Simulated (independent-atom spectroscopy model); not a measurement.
Peak areas are calculated for a homogeneous solid (computed cross sections, dipole angular factors, TPP-2M paths, tabulated binding energies of the elements, no chemical shifts). The TPP-2M gap parameter is set to 0, which shortens the paths if the solid is an insulator. At this photon energy non-dipole terms are ignored and TPP-2M is extrapolated. Listed are full shells bound by more than 14 eV, with kinetic energy above 150 eV and area above 1 % of the strongest (a doublet is listed only if both partners pass the cuts on binding and kinetic energy, and then whole if its stronger partner passes 1 %); Auger lines and the 2s levels of N, O and F are left out, and shallow levels are bands in real solids. Conditions: photon energy 2984.3 eV, 60° between source and analyser; density 6.844 g/cm³.

Q: Every element of the compound shows at least one peak. Which elements are present, and in what ratio?

```csv
binding energy (eV),relative intensity
17.0,2.6
19.8,1.4
29.2,2.7
29.8,1.9
37.8,1.5
47.2,8.4
82.3,6.8
109.0,22.5
120.8,16.8
124.9,8.9
180.1,13.3
206.5,16.0
223.2,8.4
291.0,7.4
638.7,39.9
649.9,20.8
769.1,37.9
883.8,63.1
902.4,44.5
1187.0,53.3
1217.0,100.0
1248.1,52.2
1274.0,26.2
1414.6,51.8
1436.0,18.5
```

In this model the signal per atom, relative to the largest, is 1.00 for the peak at 883.8, 0.792 for the peak at 1217.0, 0.316 for the peak at 638.7.

A: CeMn₂Ge₂. Assignments: 17.0 Ce 5p3/2, 19.8 Ce 5p1/2, 29.2 Ge 3d5/2, 29.8 Ge 3d3/2, 37.8 Ce 5s, 47.2 Mn 3p, 82.3 Mn 3s, 109.0 Ce 4d, 120.8 Ge 3p3/2, 124.9 Ge 3p1/2, 180.1 Ge 3s, 206.5 Ce 4p3/2, 223.2 Ce 4p1/2, 291.0 Ce 4s, 638.7 Mn 2p3/2, 649.9 Mn 2p1/2, 769.1 Mn 2s, 883.8 Ce 3d5/2, 902.4 Ce 3d3/2, 1187.0 Ce 3p3/2, 1217.0 Ge 2p3/2, 1248.1 Ge 2p1/2, 1274.0 Ce 3p1/2, 1414.6 Ge 2s, 1436.0 Ce 3s. Intensity over signal per atom gives Ce 63.1/1.00 ≈ 63, Ge 100.0/0.792 ≈ 130, Mn 39.9/0.316 ≈ 130, in the ratio 1 : 2 : 2.
